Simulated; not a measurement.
# Co3Ge2: balancing the decomposition

Computed with DFT PBE, scalar-relativistic, plane waves, PAW. Settings: cutoff 420 eV, Γ-centred meshes spaced at most about 0.3 Å⁻¹, and about 0.25 Å⁻¹ or finer for metals (2π included), Gaussian smearing. Spin is collinear in cells that carry moments; the others ran without spin or lost their moments.

Energies over the elements count from the elements' standard structures at the same level, with no fitted energy shifts.

All energies are static (0 K, no zero-point motion). The magnetic state reached may not be the lowest.

A trial structure of Co3Ge2 (reached from: random cell; relaxed: space group P6/mmm (No. 191), a = 4.895 Å, c = 3.939 Å) has a formation energy of 0.259 eV/atom. At its composition the lowest mixture among the elements and 6 reference phases computed alike (others may be missing) consists of these:

```json
{"phase": "Co (solid)", "source": "element", "ΔE_f (eV/atom)": "-0.001"}
{"phase": "CoGe (C2/m)", "source": "Materials Project", "ΔE_f (eV/atom)": "-0.205"}
```

The lowest database cell of Co (-0.001) lies slightly below the reference, hence the non-zero entry.

Question: Write the balanced decomposition and find its energy per atom, per formula unit and per mole of formula units.

Answer: Balancing Co and Ge gives Co3Ge2 → Co + 2 CoGe. The left side holds 5 atoms, and the products take 1/5 (Co) and 4/5 (CoGe) of them. The mixture therefore lies at 1/5 × (-0.001) + 4/5 × (-0.205) = -0.164 eV/atom. The reaction energy is -0.164 − (0.259) = -0.423 eV/atom. Times 5 atoms that is -2.115 eV per Co3Ge2, and times 96.485 it is -204 kJ per mole of Co3Ge2. Decomposition is downhill, so the trial structure is unstable against this mixture.
